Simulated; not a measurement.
The cell whose phonons are given is a generated cell of Cr: the first start was made by placing the elements on the sites of a structure type, and the end was not matched to a known phase here, so it may be hypothetical. Known forms of Cr include space group No. 229.

Phonons of a relaxed structure of Cr by density-functional perturbation theory (low response-accuracy setting, no LO–TO term) at Γ and zone-boundary points with q components 0 or ½ of the primitive reciprocal vectors. Computed with PBEsol (plane waves to 420 eV, PAW, scalar-relativistic). Γ-centred k-mesh 20×20×20, Fermi–Dirac smearing 0.05 eV. The values are rounded to 5 cm⁻¹; in metals and narrow-gap cells they move by 10 % and more with mesh and smearing.

```
Cr
1.0
    2.30867     0.00000     0.00000
    0.00000     2.30867     0.00000
    0.00000     0.00000     2.30867
Cr
1
Direct
  0.00000   0.00000   0.00000
```

Space group Pm-3m (No. 221), simple cubic type.

Q: Are there soft modes? Where, and how strong?

A: It is dynamically unstable: imaginary modes at X (½, 0, 0) (180i cm⁻¹), M (½, ½, 0) (295i cm⁻¹).

Q: Give the phonon wavenumbers.

A: 
```tsv
q	wavenumbers (cm⁻¹; i marks imaginary)
Γ	0 (×3)
X (½, 0, 0)	180i (×2), 335
M (½, ½, 0)	295i, 220 (×2)
R (½, ½, ½)	245 (×3)
```

Q: The atoms are displaced along the most unstable mode at M (½, ½, 0) (largest move 0.15 Å) and cell and atoms are relaxed. What results?

A: The pattern moves Cr by 1.00 (largest amplitude of each element, relative to the largest of all) and lowers the symmetry to P4/nmm (No. 129) in a cell of 2 atoms. On relaxation it does not go back: it reaches Im-3m (No. 229), bcc (W type), 1.07 eV/atom below the parent; volume -9.4 %.

Space group Im-3m (No. 229); a = 2.8143 Å, b = 2.8143 Å, c = 2.8143 Å, α = 90.00°, β = 90.00°, γ = 90.00°

| atom | site | symmetry | x | y | z |
|---|---|---|---|---|---|
| Cr | 2a | m-3m | 0.0000 | 0.0000 | 0.0000 |
(The calculation used a cell of 1 atom; values per cell refer to that cell.)

Q: The atoms are displaced along the most unstable mode at X (½, 0, 0) (one member of a degenerate set) (largest move 0.15 Å) and cell and atoms are relaxed. What results?

A: The pattern moves Cr by 1.00 (largest amplitude of each element, relative to the largest of all) and lowers the symmetry to Pmma (No. 51) in a cell of 2 atoms. On relaxation it does not go back: it reaches Cmmm (No. 65), 0.30 eV/atom below the parent; volume -3.8 %.

Space group Cmmm (No. 65); a = 2.3843 Å, b = 4.5033 Å, c = 2.2041 Å, α = β = γ = 90.00°

```tsv
atom	site	symmetry	x	y	z
Cr	2a	mmm	0.0000	0.0000	0.0000
```
(The calculation used a cell of 1 atom; values per cell refer to that cell.)

No spin polarisation in the result. A magnetic state may lie lower.
